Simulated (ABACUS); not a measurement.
Band structure of BaTiO3 (Pm-3m, 5 atoms in the cell; from Materials Project mp-2998, lattice scaled a little).

```xyz
5
Lattice="3.9864 0.0000 0.0000 0.0000 3.9864 0.0000 0.0000 0.0000 3.9864" Properties=species:S:1:pos:R:3 pbc="T T T"
Ba     1.9932     1.9932     1.9932
Ti     0.0000     0.0000     0.0000
O      1.9932     0.0000     0.0000
O      0.0000     1.9932     0.0000
O      0.0000     0.0000     1.9932
```

Level of theory: PBE, PseudoDojo 0.5 standard norm-conserving PBE (tails mended) pseudopotentials (plane waves; ABACUS).

Settings: KPT = Gamma 6 6 6 0 0 0; basis_type = pw; ecutwfc = 84 Ry; smearing_method = gaussian; smearing_sigma = 0.00146997 Ry; potentials = PseudoDojo 0.5 standard norm-conserving PBE (tails mended); symmetry = 1; symmetry_prec = 1e-05; nbands = 26; ks_solver = dav_subspace; scf_nmax = 100; scf_thr = 1.0e-09 Ry; mixing_type = pulay.

The structure comes from a collection of computed structures, made at another level of theory; the collection holds predicted forms beside known ones. Its lattice was then scaled.

**Question.** Predict the gap along the standard path and the places of the band edges.

**Answer.** The gap along the path is 1.85 eV, from R to Γ; the smallest direct gap on it is 1.95 eV.

Points are given in units of this cell's reciprocal vectors. Levels in eV from the top of the valence band on the SCF mesh, bands 17 to 24:
| point | 17 | 18 | 19 | 20 | 21 | 22 | 23 | 24 |
|---|---|---|---|---|---|---|---|---|
| Γ (0 0 0) | -1.12 | -0.10 | -0.10 | -0.10 | 1.85 | 1.85 | 1.85 | 4.09 |
| X (0 0.5 0) | -1.82 | -1.82 | -0.68 | -0.68 | 1.99 | 3.61 | 3.61 | 4.10 |
| M (0.5 0.5 0) | -1.70 | -0.82 | -0.82 | -0.05 | 3.63 | 3.63 | 4.06 | 4.96 |
| R (0.5 0.5 0.5) | -2.33 | 0.00 | 0.00 | 0.00 | 4.31 | 4.31 | 4.31 | 7.88 |

“Tails mended”: in these copies of the files the far tail of each local potential was reset to the Coulomb form.
